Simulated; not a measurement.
# From formation energies to a reaction energy: Al2GaN3

Computed with DFT PBE, scalar-relativistic, plane waves, PAW. Settings: cutoff 420 eV, Γ-centred meshes spaced at most about 0.3 Å⁻¹ (2π included), Gaussian smearing. No spin polarisation.

Energies over the elements count from the elements' standard structures at the same level (N₂ as a molecule), with no fitted energy shifts.

Temperature and zero-point effects are left out.

A trial structure of Al2GaN3 (reached from: Al and Ga ordered on rock salt sites; relaxed: space group I4/mmm (No. 139), a = 2.927 Å, c = 12.437 Å) has a formation energy of -0.758 eV/atom. At its composition the lowest mixture among the elements and 7 reference phases computed alike (others may be missing) consists of these:

| phase | source | ΔE_f (eV/atom) |
| --- | --- | --- |
| AlN (P6_3mc) | Materials Project | -1.368 |
| GaN (P6_3mc) | Materials Project | -0.443 |

Problem. Write the balanced decomposition and find its energy per atom, per formula unit and per mole of formula units.

Solution. Balancing Al, Ga and N gives Al2GaN3 → 2 AlN + GaN. The left side holds 6 atoms, and the products take 4/6 (AlN) and 2/6 (GaN) of them. The mixture therefore lies at 4/6 × (-1.368) + 2/6 × (-0.443) = -1.060 eV/atom. The reaction energy is -1.060 − (-0.758) = -0.302 eV/atom. Times 6 atoms that is -1.812 eV per Al2GaN3, and times 96.485 it is -175 kJ per mole of Al2GaN3. Decomposition is downhill, so the trial structure is unstable against this mixture.
